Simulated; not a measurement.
# InMo$_{2}$N, first-principles data

InMo2N:
```
CELL_PARAMETERS angstrom
      3.17678     0.00000     0.00000
     -1.58839     2.75117     0.00000
      0.00000     0.00000    13.26584
ATOMIC_POSITIONS crystal
  In 0.33333 0.66667 0.75000
  In 0.66667 0.33333 0.25000
  Mo 0.33333 0.66667 0.07567
  Mo 0.66667 0.33333 0.57567
  Mo 0.66667 0.33333 0.92433
  Mo 0.33333 0.66667 0.42433
  N  0.00000 0.00000 0.00000
  N  0.00000 0.00000 0.50000
```

Space group P6_3/mmc (No. 194); conventional cell a = 3.1768 Å, b = 3.1768 Å, c = 13.2658 Å, α = 90.00°, β = 90.00°, γ = 120.00°.

Method: plane-wave PAW PBEsol. Geometry: relaxed at this level of theory. Other levels are named where they apply.

Cell and energy:

```json
{
  "volume_per_atom": "14.49 Å³",
  "density": "9.19 g/cm³",
  "Formation energy from the elements (no fitted shifts)": "-0.13 eV/atom"
}
```

Electronic structure:

```json
{
  "electronic_character": "metallic (no gap)",
  "Density of states at the Fermi level": "0.84 states/eV per atom (mean over ±0.08 eV)",
  "Gap with spin–orbit coupling": "none (metallic)"
}
```

Magnetism:

```json
{
  "magnetic_order": "non-magnetic (starting moments vanished)"
}
```

Mechanics:

```json
{
 "Elastic constants (relaxed ions, GPa)": "C11 = 162, C12 = 202, C13 = 141, C33 = 292, C44 = 76.8",
 "mechanical_stability": "unstable (C has a negative eigenvalue)"
}
```

The start of the workflow was typed in or built on a structure type; neither database checked (COD, Materials Project) lists it. Whether it is the stable phase at ambient conditions was not checked. Symmetry was held in the PBEsol relaxation. The workflow began spin-polarised and lost its moments. As this level gives no gap, shear constants depend on the k-mesh and smearing (Fermi–Dirac, 0.1 eV here). The references are the lowest solids computed at this level, not always the standard phases (solids in place of the gases). Spin–orbit coupling is left out wherever it is not named.

Potentials: the earlier of the program's two PAW sets. The files were generated under PBE; for other functionals the program regenerates the frozen cores, and for LDA and PBEsol the local potential too.
